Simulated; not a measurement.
Ti2O3 and its competing phases

The calculation used DFT PBE, scalar-relativistic, plane waves, PAW. All cells share a 420 eV cutoff and Γ-centred k meshes spaced at most about 0.3 Å⁻¹ (about 0.25 or finer for metals, 2π included). No spin polarisation.

Energies over the elements count from the elements' standard structures at the same level (O₂ as a molecule), with no fitted energy shifts.

All energies are static (0 K, no zero-point motion). In such compounds of Ti a zero gap at this level may well be an artefact, since no Hubbard U is applied.

The competitors are the elements and 17 reference phases of this chemical system (from databases or known types, among them Ti10O13, Ti2O, Ti2O3, Ti3O, Ti3O2, Ti3O4, Ti3O5, Ti4O3), relaxed at the same level; some compounds that the Crystallography Open Database lists (Ti9O17) aren't among them, so the margin is a lower bound.

The candidate was reached from: random cell.

```
Ti O
1.0
     3.38153    0.00000    0.00000
    -1.69077    2.92849    0.00000
     0.00000    0.00000    6.59847
Ti O
2 3
Direct
  0.00000 0.00000 0.12050
  0.66667 0.33333 0.73139
  0.66667 0.33333 0.47756
  0.00000 0.00000 0.79727
  0.66667 0.33333 0.09356
```

**Question.** Where does it stand against these competitors?

**Answer.** Not the lowest form: another structure of the same formula lies lower. Its formation energy is -2.385 eV/atom. The lowest competing phase at this composition is this:

```tsv
phase	space group	source	share of atoms	ΔE_f (eV/atom)
Ti2O3	R-3c (No. 167)	Materials Project	1.0000	-2.886
```

The candidate lies 0.50 eV/atom above this phase. Its margin to the true hull is at least that. The candidate matches no cell in the subsets of the Crystallography Open Database and the Materials Project at hand. The margin is far too high for a likely synthesis.
